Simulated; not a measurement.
SiNi in space group P2_13 (No. 198; Si on 4a, Ni on 4a) at seven volumes, DFT-r²SCAN with PAW potentials, atoms relaxed at each in a fixed cubic cell. One row is withheld.

```csv
V (Å³/atom),P (GPa)
10.121,24.18
10.455,14.70
10.789,6.72
11.122,0.02
11.456,-5.59
11.790,-10.24
12.123,?
```

Question: Fit the shown pressures and predict the withheld one.

Answer: Third-order Birch–Murnaghan: P = (3/2)B₀(x^(7/2) − x^(5/2))[1 + (3/4)(B′ − 4)(x − 1)] with x = (V₀/V)^(2/3). Least squares on the six rows gives V₀ = 11.124 Å³/atom, B₀ = 203.3 GPa, B′ = 4.86. At V = 12.123, x = 0.9443 and P = -14.19 GPa. The run itself gave -14.07 GPa.

The first step of the workflow began from a Materials Project structure, measured or hypothetical; the Crystallography Open Database copy checked does not list it. It is not the phase usual at ambient conditions (space group No. 62). The cell was relaxed with r²SCAN under the symmetry of its start; whether a distortion lowers the energy is not shown. No spin polarisation was allowed.

Potentials: the later of the program's two PAW sets.
